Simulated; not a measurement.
One crystal and one scan (scan of one atom of the cell) at two levels, PBEsol (plane waves to 420 eV, PAW, scalar-relativistic) and PBE (plane waves to 420 eV, PAW, scalar-relativistic), each from its own relaxed cell and on its own mesh. The cell shown is that of PBEsol.

NbN (rock salt)

```yaml
crystal:
  lattice:
    - [0.00000, 2.19001, 2.19001]
    - [2.19001, 0.00000, 2.19001]
    - [2.19001, 2.19001, 0.00000]
  atoms:
    - { symbol: N, position: [0.00000, 0.00000, 0.00000] }
    - { symbol: Nb, position: [0.50000, 0.50000, 0.50000] }
```

Scan: atom 2 (Nb, nearest neighbour N at 2.190 Å; its periodic images, 3.1 Å or more away, move with it) is displaced along Cartesian [110], direction (0.707, 0.707, 0.000) in Cartesian axes, by s. The other atoms stay.

E stands for the smeared free energy. NbN is run without spin polarisation. NbN was relaxed with its symmetry unable to fall. The PAW data are the program's earlier set. This is a high-temperature form of NbN. With partly filled bands, energies and forces of such displacements shift with the k mesh and the smearing. Percentages come from the unrounded values.

Results of PBEsol:

| Quantity | Value |
|---|---|
| Lattice constant a (Å) | 4.380 |
| Force constant k = d²E/ds² at s = 0 (finite differences) (eV/Å²) | 7.64 |
| Zone-centre optical wavenumber from k (cm⁻¹) | 413 |
| Shape of the curve | a single well with its minimum at or next to zero displacement |

Q: Estimate the PBE values.

A: 
```json
[
 {"quantity": "Lattice constant a (Å)", "PBE": "4.421", "PBEsol − PBE": "-0.041 (-0.9 %)"},
 {"quantity": "Force constant k = d²E/ds² at s = 0 (finite differences) (eV/Å²)", "PBE": "6.92", "PBEsol − PBE": "+0.72 (+10 %)"},
 {"quantity": "Zone-centre optical wavenumber from k (cm⁻¹)", "PBE": "393", "PBEsol − PBE": "+20 (+5.1 %)"}
]
```

PBEsol gives the higher value for: force constant k = d²E/ds² at s = 0; zone-centre optical wavenumber from k. PBEsol gives the lower value for: lattice constant a. Both give the same shape of the curve: a single well with its minimum at or next to zero displacement.

(A displaced cell: forces are minus the slopes of the energy, force constants its curvatures, and phonons follow from these.)
